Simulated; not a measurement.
## PtPb: stiffness from a series of strains

```
CELL_PARAMETERS angstrom
4.25000 0.00000 0.00000
-2.12500 3.68061 0.00000
0.00000 0.00000 5.45600
ATOMIC_POSITIONS crystal
Pt 0.33333 0.66667 0.25000
Pt 0.66667 0.33333 0.75000
Pb 0.00000 0.00000 0.00000
Pb 0.00000 0.00000 0.50000
```

Atoms are numbered in the order listed.

The cell comes from COD entry 1522617, which wasn't checked; take it as a given geometry. It is an old determination, and later ones may differ.

No spin–orbit coupling, which matters for the heavy atoms here.

All numbers below come from DFT, LDA, all-electron LAPW, scalar-relativistic.

Numerical set-up: a Γ-centred 10×10×7 k mesh, Fermi–Dirac smearing of 0.05 eV, basis error target 0.5 meV/atom, no spin polarisation.

The strain is applied along the Cartesian axes of the cell as listed (the other components stay zero). Fractional coordinates are held (clamped ions).

σ is the change of stress from the unstrained cell, whose pressure is 6.54 GPa (positive in compression); in σ tension is positive, so slopes are stress–strain coefficients at that pressure. In a metal the k mesh adds noise.

Only quantities that a quadratic follows smoothly over the whole series are listed; rougher ones are left out.

```tsv
εzz	σzz (GPa)	σxx (GPa)
-0.0200	-5.76	-2.16
-0.0100	-2.78	-1.04
0.0000	0.00	0.00
0.0200	5.24	1.76
```

Fit the series and read off the stiffness at zero strain.

Least-squares fits y = p0 + p1 x + p2 x² to the rows give σzz (GPa): p1 = 275, p2 = -680; σxx (GPa): p1 = 98.1, p2 = -490. So C33 = 275 GPa and C13 = 98 GPa, for these axes.

One run, at εzz = 0.0100, is withheld. Predict its row.

The fits give 2.69, 0.93; the run gave 2.69, 0.93.

Cost: 5 timed runs behind this (inputs of 4 atoms) took 3.3 to 6.8 min of wall time each (median 3.4 min), on one thread of Arm Neoverse V1 or Arm Neoverse V2. Launch command: `dft run input.yaml --threads 1 --pin off --max-ram 4096MiB --backend cpu --events-out ev --progress --plain --runs-dir out`. The hosts were shared, so the times are rough. The program was a development build.
